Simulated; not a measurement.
TiH8N2F6 in space group P-3m1 (No. 164; Pearson symbol hP17) under volume change, plane-wave PAW LDA, shape and atoms relaxed at each volume.

| V (Å³/atom) | E − E(relaxed) (meV/atom) | P (GPa) | gap on the k-mesh (eV) |
|---|---|---|---|
| 6.951 | 9.9 | 5.14 | 5.14 |
| 7.180 | 4.0 | 3.05 | 5.12 |
| 7.409 | 0.9 | 1.38 | 5.11 |
| 7.638 | 0.0 | -0.01 | 5.09 |
| 7.867 | 0.8 | -1.09 | 5.08 |
| 8.096 | 3.0 | -1.92 | 5.07 |
| 8.325 | 6.2 | -2.49 | 5.05 |

Q: What does a third-order Birch–Murnaghan fit give for V₀, B₀ and B′?

A: V₀ = 7.64 Å³/atom, B₀ = 39.7 GPa, B′ = 6.9.

Q: How does the gap respond to pressure near equilibrium?

A: dE_g/d ln V ≈ -0.5 eV, so dE_g/dP = −(dE_g/d ln V)/B₀ ≈ 12 meV/GPa (for the gap sampled on this mesh).

The first step of the workflow began from a Materials Project structure, measured or hypothetical; the Crystallography Open Database files this formula in space group No. 164, but the cells were not matched. Whether it is the stable phase at ambient conditions was not checked. The cell was relaxed with LDA under the symmetry of its start. At this level the phase is dynamically unstable (imaginary phonons). No spin polarisation was allowed. This is ammonium hexafluorotitanate, (NH₄)₂TiF₆, an ionic crystal of NH₄⁺ and TiF₆²⁻ ions, computed without a dispersion correction.

Potentials: the later of the program's two PAW sets.
